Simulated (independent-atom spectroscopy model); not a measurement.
Ion backscattering of Pr₄Sb₃

Material: Pr₄Sb₃, density 7.549 g/cm³ (from a cell in the Crystallography Open Database). Calculated for a thin film: kinematic factor at the mean atomic weight, Rutherford cross section in the laboratory frame with L'Ecuyer screening, area = atoms × cross section. Energy loss, isotope splitting and nuclear resonances are left out, resolution is ideal, and atoms about as light as the ion give no peak.

Conditions: 1 MeV ⁴He ions, scattering angle 160°.

| energy (keV) | assignment | relative intensity | kinematic factor | cross section (b/sr) |
| --- | --- | --- | --- | --- |
| 880 | Sb | 56.2 | 0.8802 | 14.0 |
| 896 | Pr | 100.0 | 0.8956 | 18.7 |
